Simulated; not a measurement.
# LaCl$_{3}$: computed property card

LaCl₃:
```cif
data_Cl6La2
_chemical_formula_sum 'La2 Cl6'
_space_group_name_H-M_alt 'P 1'
_space_group_IT_number 1
_cell_length_a 7.55928
_cell_length_b 7.55928
_cell_length_c 4.37230
_cell_angle_alpha 90.000
_cell_angle_beta 90.000
_cell_angle_gamma 120.000
loop_
_space_group_symop_operation_xyz
  'x, y, z'
loop_
_atom_site_label
_atom_site_type_symbol
_atom_site_fract_x
_atom_site_fract_y
_atom_site_fract_z
_atom_site_occupancy
La1 La 0.66667 0.33333 0.75000 1
La2 La 0.33333 0.66667 0.25000 1
Cl1 Cl 0.60801 0.69453 0.75000 1
Cl2 Cl 0.39199 0.30547 0.25000 1
Cl3 Cl 0.91349 0.60801 0.25000 1
Cl4 Cl 0.08651 0.39199 0.75000 1
Cl5 Cl 0.30547 0.91349 0.75000 1
Cl6 Cl 0.69453 0.08651 0.25000 1
```

Space group P6_3/m (No. 176); conventional cell a = b = 7.5593 Å, c = 4.3723 Å, α = β = 90.00°, γ = 120.00°.

Method: the unnamed program at the HSE06 level (PAW). The cell and atoms are relaxed at this level. Other levels are named where they apply.

Cell and energy:

| Item | Result |
|---|---|
| Volume per atom | 27.05 Å³ |
| Density | 3.76 g/cm³ |

Electronic structure:

| Property | Result |
|---|---|
| Band gap | 5.78 eV (indirect) |
| Valence-band maximum | at M |
| Conduction-band minimum | at Γ |
| Smallest direct gap on the standard path | 5.81 eV |

Mechanics:

| Property | Result |
|---|---|
| Bulk modulus (Birch–Murnaghan fit) | 31.3 GPa |
| Pressure derivative B′ | 5.8 |

Charges:

| Quantity | Value |
|---|---|
| Bader charges | La +2.18, Cl -0.73 e |

The first step of the workflow began from a Materials Project structure, measured or hypothetical; the Crystallography Open Database copy checked does not list it. Whether it is the stable phase at ambient conditions was not checked. Symmetry was held in the HSE06 relaxation; its stability against distortions is not shown here. The hybrid was solved on a coarse mesh, the path and, where they were found, the r²SCAN edge points; its band edges are the extreme levels among these. Spin–orbit coupling is left out wherever it is not named.

Potentials: the later of the program's two PAW sets.
